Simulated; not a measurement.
A plane-wave DFT run (scalar-relativistic PAW potentials unless the input names others): input and command.

```yaml
crystal:
  lattice:
    - [0.0, 4.4193141577, 4.4193141577]
    - [4.4193141577, 0.0, 4.4193141577]
    - [4.4193141577, 4.4193141577, 0.0]
  atoms:
    - { symbol: Ag, position: [0.5, 0.5, 0.5] }
    - { symbol: Ag, position: [0.75, 0.75, 0.75] }
    - { symbol: Pd, position: [0.25, 0.25, 0.25] }
    - { symbol: Pd, position: [0.0, 0.0, 0.0] }
    - { symbol: O, position: [0.125, 0.125, 0.125] }
    - { symbol: O, position: [0.625, 0.125, 0.125] }
    - { symbol: O, position: [0.125, 0.125, 0.625] }
    - { symbol: O, position: [0.125, 0.625, 0.125] }
basis:
  ecutwfc: 420
kpoints:
  mp_grid: { grid: [8, 8, 8] }
hamiltonian:
  xc: pbe
scf:
  max_iter: 60
output:
  forces: true
  eigenvalues: true
  stress: true
```

```bash
dft run input.yaml --threads 1 --pin off --max-ram 2560MiB --backend cpu --events-out ev --progress --plain --runs-dir out
```

Problem. Will this input run?

Solution. The program refuses it, because of no occupation method (scf.occupations: {"method": "gaussian", "width": 0.1} → not typed). With the sound run's settings it is accepted.

Abridged log:
```
Error: YAML parse error: `scf.occupations.method` is required: fixed only where the cell keeps a band gap throughout the run, explicit beside scf.occupations.values (under evaluate: without them), else a smearing such as fermi_dirac (scf.occupations.width is optional; its entry in the input reference gives the default)
```